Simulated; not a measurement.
NaScCl4 — quadrupolar parameters

The cell is a structure deposited in the COD, its atoms then relaxed with PBE in this cell.

Space group Pbcn (No. 60); a = 6.1880, b = 15.5430, c = 6.3670 Å.

| site | Wyckoff | site symmetry | x | y | z |
| --- | --- | --- | --- | --- | --- |
| Na | 4c | .2. | 0.0000 | 0.3206 | 0.7500 |
| Sc | 4c | .2. | 0.0000 | 0.0709 | 0.7500 |
| Cl9 | 8d | 1 | 0.2358 | 0.1785 | 0.6054 |
| Cl17 | 8d | 1 | 0.2266 | 0.0495 | 0.0732 |

One atom of each set is listed.

Level of theory: DFT, PBE, plane waves and PAW, scalar-relativistic, 420 eV cutoff, Γ-centred 5×2×5 k-points, Fermi–Dirac smearing 0.02 eV.

Conventions: |V_zz| ≥ |V_yy| ≥ |V_xx|, η = (V_xx − V_yy)/V_zz, C_Q = eQV_zz/h.

²³Na: I = 3/2, Q = 104.0 mb; ⁴⁵Sc: I = 7/2, Q = -220.0 mb; ³⁵Cl: I = 3/2, Q = -81.12 mb. Q values from Pyykkö, Mol. Phys. 116, 1328 (2018).

Q: Give the quadrupolar parameters of the distinct sites.

A: 

| site | atoms | first shell | V_zz (10²¹ V/m²) | η | C_Q (MHz) |
| --- | --- | --- | --- | --- | --- |
| Na | 4 | 6 Cl at 2.79–2.87 Å | 0.21 | 0.85 | 0.541 |
| Sc | 4 | 6 Cl at 2.40–2.60 Å | 0.84 | 0.19 | -4.47 |
| Cl9 | 8 | 1 Sc at 2.40 Å, 2 Na at 2.79–2.80 Å | 5.24 | 0.47 | -10.3 |
| Cl17 | 8 | 2 Sc at 2.51–2.60 Å, 1 Na at 2.87 Å | -6.73 | 0.16 | 13.2 |

At Cl9 V_zz points along its shortest bond, to Sc (within 7°). At Cl17 V_zz stands upright on the plane through its three neighbours (within 8°).

The run behind this (24 atoms in its input) took 6.4 min on one thread of Arm Neoverse V1, with a peak memory of 1.5 GiB. Command: `dft run input.yaml --threads 1 --pin off --max-ram 3072MiB --backend cpu --events-out ev --progress --plain --runs-dir out`. The host was shared with other jobs. The program was a development build.
